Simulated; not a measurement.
Li (fcc (Cu type)), relaxed with r²SCAN+D4 (plane waves, PAW): a = 4.371 Å, b = 4.371 Å, c = 4.371 Å, α = 90.00°, β = 90.00°, γ = 90.00°.

**Question.** The same phase is relaxed and computed with LDA in the same code. What is the cell now?

**Answer.** a = b = c = 4.234 Å, α = β = γ = 90.00°.

Not the usual ambient phase: Li, fcc (Cu type). All cells were relaxed under the symmetry of their starts (and spin orders); stability against distortions was not tested throughout.

Potentials: the later of the program's two PAW sets.

The program is a plane-wave DFT code.
